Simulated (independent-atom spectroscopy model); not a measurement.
X-ray reflectivity of Ag / ZrO₂ / SiC / GaN

Simulated: specular X-ray reflectivity by Parratt recursion with Névot-Croce roughness and Henke factors; no beam divergence or background; θ is the grazing angle of incidence, not 2θ. Photon energy 6930.3 eV; layers from the top.

| layer | density (g/cm³) | thickness (nm) | roughness of its top (nm) |
| --- | --- | --- | --- |
| Ag | 9.34 | 54.9 | 0.34 |
| ZrO₂ | 5.46 | 28.8 | 0.57 |
| SiC | 2.88 | 7.24 | 0.72 |
| GaN | 6.15 | substrate | 0.64 |

```csv
θ (°),log₁₀ R
0.06,-0.01
0.07,-0.01
0.08,-0.02
0.09,-0.02
0.1,-0.02
0.11,-0.02
0.12,-0.03
0.13,-0.03
0.14,-0.03
0.15,-0.03
0.16,-0.04
0.17,-0.04
0.18,-0.04
0.19,-0.04
0.2,-0.05
0.21,-0.05
0.22,-0.05
0.23,-0.06
0.24,-0.06
0.25,-0.06
0.26,-0.07
0.27,-0.07
0.28,-0.07
0.29,-0.08
0.3,-0.08
0.31,-0.09
0.32,-0.09
0.33,-0.10
0.34,-0.10
0.35,-0.11
0.36,-0.11
0.37,-0.12
0.38,-0.13
0.39,-0.14
0.4,-0.15
0.41,-0.16
0.42,-0.18
0.43,-0.19
0.44,-0.22
0.45,-0.24
0.46,-0.28
0.47,-0.33
0.48,-0.40
0.49,-0.48
0.5,-0.56
0.51,-0.65
0.52,-0.73
0.53,-0.79
0.54,-0.87
0.55,-0.95
```

The reflectivity stays below one half from 0.47° on. Away from its ends the grid shows no minima deeper than 0.02 in log₁₀ R, and log₁₀ R is -0.9 at 0.55°.
